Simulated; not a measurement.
## Property card for two-dimensional In2OS2

In₂OS₂:
```xyz
5
Lattice="3.6557 0.0000 0.0000 -1.8279 3.1659 0.0000 0.0000 0.0000 38.0000" Properties=species:S:1:pos:R:3 pbc="T T F"
S      0.0000     2.1106    16.0219
In     1.8279     1.0553    17.2923
S      1.8279     1.0553    19.6549
In     0.0000     0.0000    21.3368
O      0.0000     2.1106    21.9781
```
The layer is periodic in x and y and isolated along z.

Method: r²SCAN+D4 in a plane-wave PAW code. Lattice and atoms are relaxed at this level; other levels are named.

**Structure**

```json
{
 "In-plane lattice": "a = 3.656 Å",
 "distance_between_the_outermost_nuclei": "5.96 Å"
}
```

**Electronic structure**

```json
{
  "band_gap": "1.01 eV (direct)",
  "valence_band_maximum": "at Γ",
  "conduction_band_minimum": "at Γ",
  "Ionisation potential (Kohn–Sham)": "6.46 from the upper, 5.70 eV from the lower vacuum level",
  "Electron affinity (Kohn–Sham)": "5.45 from the upper, 4.69 eV from the lower vacuum level",
  "Electron effective mass, in the valley at Γ": "0.25 mₑ",
  "Hole effective mass, in the valley at Γ": "band 1: 4.4 mₑ; band 2: 0.32 mₑ",
  "Hole effective mass with spin–orbit coupling, in the valley at Γ": "0.58 mₑ",
  "step_of_the_vacuum_level_across_the_layer": "0.76 eV",
  "Gap with spin–orbit coupling": "0.98 eV",
  "HSE06 gap on the r²SCAN+D4 cell": "1.56 eV"
}
```

**Charges**

```json
{
 "bader_charges": "S -0.98 to -0.87, In +1.29 to +1.77, O -1.22 e"
}
```

Space group P3m1 (polar In2Se3 (zinc-blende-like, planes S-In-S-In-O)-type). The layer was typed in or built on a layer type; whether it exists free-standing was not checked. Symmetry was held in the r²SCAN+D4 relaxation; whether a distortion lowers the energy is not shown. Spin–orbit coupling is left out wherever it is not named.

Potentials: the later of the program's two PAW sets.
